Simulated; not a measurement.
AuI:
Space group P4₂/ncm, origin choice 1 (No. 138); a = 4.6053 Å, b = 4.6053 Å, c = 14.7462 Å, α = 90.00°, β = 90.00°, γ = 90.00°

```
atom  site  symmetry       x       y       z
----  ----  --------  ------  ------  ------
Au      4c     ..2/m  0.2500  0.2500  0.2500
I       4e      2.mm  0.0000  0.5000  0.1109
```

Relaxed with PBE.

Problem. Which orbitals make up the states near the band edges in PBE (plane waves, PAW)?

Solution. Top 1 eV of the valence band: I 5p 54 %, Au 5d 38 %, Au 6s 8 %. Bottom 1 eV of the conduction band: Au 6s 40 %, I 5p 35 %, Au 5d 7 %, outside the projected shells 15 %. Projections are on Löwdin-orthogonalised atomic valence shells; empty p or d shells of many metals are not among them.

Problem. Tabulate the density of states.

Solution. States/eV per cell of 8 atoms, in 0.25 eV bins, energy from the valence-band maximum.

```tsv
E (eV)	total	Au 5d	I 5p	Au 6s
-7.85	0.00	0.00	0.00	0.00
-7.60	0.00	0.00	0.00	0.00
-7.35	0.00	0.00	0.00	0.00
-7.10	0.00	0.00	0.00	0.00
-6.85	0.00	0.00	0.00	0.00
-6.60	0.00	0.00	0.00	0.00
-6.35	0.00	0.00	0.00	0.00
-6.10	0.00	0.00	0.00	0.00
-5.85	0.00	0.00	0.00	0.00
-5.60	0.20	0.06	0.10	0.03
-5.35	4.54	1.51	2.07	0.57
-5.10	20.01	7.33	9.02	2.54
-4.85	7.25	3.19	3.04	0.76
-4.60	0.00	0.00	0.00	0.00
-4.35	0.00	0.00	0.00	0.00
-4.10	2.05	1.49	0.55	0.00
-3.85	15.59	10.78	4.42	0.27
-3.60	24.12	16.89	5.89	1.08
-3.35	16.24	10.99	3.99	1.07
-3.10	13.85	8.39	4.54	0.73
-2.85	9.37	5.80	2.93	0.51
-2.60	22.70	18.55	2.54	1.45
-2.35	29.49	24.55	4.19	0.57
-2.10	23.12	17.43	4.73	0.79
-1.85	11.10	6.67	4.06	0.25
-1.60	11.81	5.83	5.55	0.27
-1.35	8.77	3.09	5.24	0.35
-1.10	9.82	3.18	6.00	0.57
-0.85	12.84	4.28	7.78	0.70
-0.60	9.01	3.68	4.33	0.93
-0.35	3.45	1.68	1.27	0.47
-0.10	0.67	0.30	0.29	0.07
0.15	0.00	0.00	0.00	0.00
0.40	0.00	0.00	0.00	0.00
0.65	0.00	0.00	0.00	0.00
0.90	0.00	0.00	0.00	0.00
1.15	0.00	0.00	0.00	0.00
1.40	0.00	0.00	0.00	0.00
1.65	0.00	0.00	0.00	0.00
1.90	0.00	0.00	0.00	0.00
2.15	0.90	0.06	0.33	0.39
2.40	9.70	0.69	3.65	4.20
2.65	6.80	0.52	2.48	2.74
2.90	9.81	0.70	3.28	3.59
3.15	5.53	0.21	1.19	1.59
3.40	2.74	0.06	0.30	0.46
3.65	4.26	0.05	0.21	0.35
3.90	3.55	0.04	0.12	0.17
4.15	2.44	0.03	0.07	0.12
4.40	2.53	0.02	0.09	0.27
4.65	2.55	0.02	0.09	0.31
4.90	2.47	0.02	0.06	0.19
5.15	2.70	0.02	0.05	0.16
5.40	1.95	0.01	0.03	0.10
5.65	2.12	0.01	0.02	0.09
5.90	2.91	0.01	0.03	0.07
6.15	3.89	0.01	0.03	0.07
6.40	7.56	0.03	0.05	0.09
6.65	8.33	0.03	0.06	0.09
6.90	9.54	0.03	0.06	0.06
```

Space group P4_2/ncm. The first step of the workflow began from a Materials Project structure, measured or hypothetical; the Crystallography Open Database files this formula in space group No. 138, but the cells were not matched. Whether it is the stable phase at ambient conditions was not checked. Symmetry was held in the PBE relaxation; whether a distortion lowers the energy is not shown. The volume lies over 15 % above that of the usual cell of this phase: another minimum, or an error of the functional. A crystal of weakly bound layers computed without a dispersion correction: the cell and the soft elastic constants depend strongly on that. Spin–orbit coupling is left out wherever it is not named.

Potentials: the later of the program's two PAW sets.
